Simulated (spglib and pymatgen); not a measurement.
**ZnS structure problem**

A powder of ZnS is trigonal.

Simulated powder pattern, Co Kα, λ = 1.79026 Å (kinematic, ideal powder, no thermal factors, no anomalous dispersion; the 18 strongest lines at most, above 1 %, up to 2θ = 90°):

| 2θ (°) | I/Imax (%) |
|---|---|
| 31.33 | 13 |
| 31.97 | 20 |
| 32.49 | 43 |
| 32.69 | 65 |
| 33.14 | 82 |
| 33.34 | 33 |
| 33.82 | 21 |
| 34.63 | 15 |
| 35.82 | 9.0 |
| 38.61 | 9.3 |
| 54.23 | 15 |
| 54.79 | 24 |
| 55.02 | 100 |
| 56.47 | 14 |
| 57.61 | 10 |
| 59.36 | 8.9 |
| 65.49 | 8.5 |
| 65.76 | 66 |

Task: Assign Miller indices and find the cell.

Result: Centring R, a = b = 3.8755 Å, c = 169.5127 Å, α = β = 90.00°, γ = 120.00°. Lines: 31.33° (0 1 -1 8), 31.97° (1 0 -1 13), 32.49° (1 0 -1 16), 32.69° (0 1 -1 17), 33.14° (0 0 0 54), 33.34° (0 1 -1 20), 33.82° (1 0 -1 22), 34.63° (1 0 -1 25), 35.82° (0 1 -1 29), 38.61° (1 0 -1 37), 54.23° (1 0 -1 70), 54.79° (0 1 -1 71), 55.02° (1 1 -2 0), 56.47° (0 1 -1 74), 57.61° (1 0 -1 76), 59.36° (1 0 -1 79), 65.49° (2 0 -2 17), 65.76° (1 1 -2 54). The structure behind the pattern has space group R3m, hexagonal axes (No. 160); the lines alone need not fix it.

Coordinates from mp-1198139 of the Materials Project (computed, not measured). Worked out with spglib and pymatgen to 0.01 Å.
